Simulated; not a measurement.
Consider the following.

ZnS (zinc blende, F-43m), a = b = c = 5.2968 Å, α = β = γ = 90.00°; the cell used has 2 atoms.

This is the LDA-relaxed structure.

### Question
All from the unnamed program at the LDA level (PAW), unless another level is named. Give the Born charges (a third of the trace).

### Answer
Zn +1.90, S -1.90 e.

### Question
What about the static dielectric constant ε0 (ions relaxed, cell fixed)?

### Answer
8.80.

### Question
What about the electronic dielectric constant ε∞ (DFPT)?

### Answer
6.18.

The cell was relaxed with LDA under the symmetry of its start; phonons on a q-mesh show no instability.

Potentials: the earlier of the program's two PAW sets. The files were generated under PBE; for other functionals the program regenerates the frozen cores, and for LDA and PBEsol the local potential too.
